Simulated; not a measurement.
**Does relaxation matter for the field gradients of SiC with Cd replacing Si?**

Start: a supercell of SiC (zinc blende type, F-43m) built from a COD entry, with all atoms left at the host's positions.

```
CELL_PARAMETERS angstrom
0.00000 6.53700 6.53700
6.53700 0.00000 6.53700
6.53700 6.53700 0.00000
ATOMIC_POSITIONS crystal
Cd 0.00000 0.00000 0.00000
Si 0.00000 0.00000 0.33333
Si 0.00000 0.00000 0.66667
Si 0.00000 0.33333 0.00000
Si 0.00000 0.33333 0.33333
Si 0.00000 0.33333 0.66667
Si 0.00000 0.66667 0.00000
Si 0.00000 0.66667 0.33333
Si 0.00000 0.66667 0.66667
Si 0.33333 0.00000 0.00000
Si 0.33333 0.00000 0.33333
Si 0.33333 0.00000 0.66667
Si 0.33333 0.33333 0.00000
Si 0.33333 0.33333 0.33333
Si 0.33333 0.33333 0.66667
Si 0.33333 0.66667 0.00000
Si 0.33333 0.66667 0.33333
Si 0.33333 0.66667 0.66667
Si 0.66667 0.00000 0.00000
Si 0.66667 0.00000 0.33333
Si 0.66667 0.00000 0.66667
Si 0.66667 0.33333 0.00000
Si 0.66667 0.33333 0.33333
Si 0.66667 0.33333 0.66667
Si 0.66667 0.66667 0.00000
Si 0.66667 0.66667 0.33333
Si 0.66667 0.66667 0.66667
C 0.08333 0.08333 0.08333
C 0.08333 0.08333 0.41667
C 0.08333 0.08333 0.75000
C 0.08333 0.41667 0.08333
C 0.08333 0.41667 0.41667
C 0.08333 0.41667 0.75000
C 0.08333 0.75000 0.08333
C 0.08333 0.75000 0.41667
C 0.08333 0.75000 0.75000
C 0.41667 0.08333 0.08333
C 0.41667 0.08333 0.41667
C 0.41667 0.08333 0.75000
C 0.41667 0.41667 0.08333
C 0.41667 0.41667 0.41667
C 0.41667 0.41667 0.75000
C 0.41667 0.75000 0.08333
C 0.41667 0.75000 0.41667
C 0.41667 0.75000 0.75000
C 0.75000 0.08333 0.08333
C 0.75000 0.08333 0.41667
C 0.75000 0.08333 0.75000
C 0.75000 0.41667 0.08333
C 0.75000 0.41667 0.41667
C 0.75000 0.41667 0.75000
C 0.75000 0.75000 0.08333
C 0.75000 0.75000 0.41667
C 0.75000 0.75000 0.75000
```

Sites (sets of like atoms) are named by element and the number of their first atom in this list.

Method: Kohn–Sham DFT, PBE, plane waves and PAW, scalar-relativistic, 420 eV cutoff, Γ-centred 3×3×3 k-points, Fermi–Dirac smearing 0.01 eV, cell charge -2.

The largest force at the start is 7.8 eV/Å. Relaxing the ions at fixed cell moves them by 0.235 Å at most (atom 28, C) and 0.066 Å rms.

```csv
site,atom,moved (Å),first shell before,first shell after,V_zz before (10²¹ V/m²),η before
Cd,1,0.000,4 C at 1.89 Å,4 C at 2.12 Å,0.00,–
Si2,2,0.027,4 C at 1.89 Å,4 C at 1.80–1.90 Å,-1.14,0.50
Si5,5,0.012,4 C at 1.89 Å,4 C at 1.89–1.90 Å,0.41,0.00
Si9,9,0.005,4 C at 1.89 Å,4 C at 1.89 Å,0.27,0.00
Si15,15,0.008,4 C at 1.89 Å,4 C at 1.88–1.89 Å,-0.24,0.66
C28,28,0.235,"1 Cd at 1.89 Å, 3 Si at 1.89 Å","3 Si at 1.80 Å, 1 Cd at 2.12 Å",-1.20,0.00
C29,29,0.011,4 Si at 1.89 Å,4 Si at 1.86–1.89 Å,-0.64,0.27
C33,33,0.003,4 Si at 1.89 Å,4 Si at 1.88–1.90 Å,0.20,0.28
C41,41,0.001,4 Si at 1.89 Å,4 Si at 1.89–1.90 Å,-0.022,0.00
```

**Question.** How do the gradients change?

**Answer.** 

| site | atom | V_zz after | η after | change of V_zz |
| --- | --- | --- | --- | --- |
| Cd | 1 | 0.00 | – | 0.00 |
| Si2 | 2 | -2.09 | 0.79 | -0.95 |
| Si5 | 5 | 0.59 | 0.00 | +0.18 |
| Si9 | 9 | 0.26 | 0.00 | -0.01 |
| Si15 | 15 | -0.38 | 0.72 | -0.14 |
| C28 | 28 | -0.72 | 0.00 | +0.48 |
| C29 | 29 | -1.08 | 0.18 | -0.44 |
| C33 | 33 | 0.10 | 0.65 | -0.10 |
| C41 | 41 | <0.005 | – | +0.02 |

The largest change of V_zz is on Si2, from -1.14 to -2.09. Where |V_zz| stays above 0.1, η moves most on C33, from 0.28 to 0.65. Other sites without a gradient aren't listed. The electronic state changes along with the positions (a gap opens), so the changes aren't those of geometry alone.

The defect repeats with the cell of 54 atoms, so it feels its images: sites between two images don't show the values beside a lone defect, and zeros or small values of η there can come from the images' arrangement. A uniform background compensates the cell's charge. Without spin–orbit coupling (the program notes it for Cd) the gradients can shift by some per cent, and by up to a factor of two, as the program warns.
Before: The run isn't spin-polarised, and a state with spin may lie lower. The defect cell has no gap above 0.1 eV on its mesh, so the values can hang on the smearing and the k-mesh. The cell keeps the host's lattice, where the PBE pressure is 6 GPa (in a charged cell this depends on the convention for the mean potential). The neighbours have not yet relaxed around the defect (largest force 7.8 eV/Å), so the values at and beside it are those of a strained start, not of the defect in a real crystal.
After: The relaxation keeps the site symmetry -43m of the start, so the impurity can't leave its site; a start off the site could end lower. With a gap of 0.6 eV on this mesh, small gradients can still move by 0.1 × 10²¹ V/m² or more as the k-mesh gets denser.

Time and hardware: of two timed runs behind this (inputs of 54 atoms), the shorter took 81 s of wall time and the longer 3.9 min, on one thread of Arm Neoverse V1. Launch command: `dft run input.yaml --threads 1 --pin off --max-ram 3072MiB --backend cpu --events-out ev --progress --plain --runs-dir out`. The machines were shared, and the program was a development build.
